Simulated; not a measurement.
Here is the system:

MgF2:
```cif
data_F4Mg2
_chemical_formula_sum 'Mg2 F4'
_space_group_name_H-M_alt 'P42/mnm'
_space_group_IT_number 136
_space_group_name_Hall '-P 4n 2n'
_cell_length_a 4.63953
_cell_length_b 4.63953
_cell_length_c 3.06349
_cell_angle_alpha 90.000
_cell_angle_beta 90.000
_cell_angle_gamma 90.000
loop_
_atom_site_label
_atom_site_type_symbol
_atom_site_symmetry_multiplicity
_atom_site_Wyckoff_symbol
_atom_site_fract_x
_atom_site_fract_y
_atom_site_fract_z
_atom_site_occupancy
Mg1 Mg 2 a 0.00000 0.00000 0.00000 1
F1 F 4 f 0.30343 0.30343 0.00000 1
```

This is the PBEsol-relaxed structure.

Q: All from PBEsol in a plane-wave PAW code, unless another level is named. Predict the hole effective mass.

A: 2.8, 2.8, 3.3 mₑ (principal values).

Q: What about the electron effective mass?

A: 0.52 mₑ (isotropic).

Q: Give the HSE06 gap on the PBEsol cell.

A: 9.37 eV.

Q: And the valence-band maximum?

A: at Γ.

Q: Predict the weight of the conduction-edge state by species (Voronoi cells).

A: F 71 %, Mg 29 %.

Space group P4_2/mnm (rutile). Symmetry was held in the PBEsol relaxation.

Potentials: the earlier of the program's two PAW sets. The files were generated under PBE; for other functionals the program regenerates the frozen cores, and for LDA and PBEsol the local potential too.
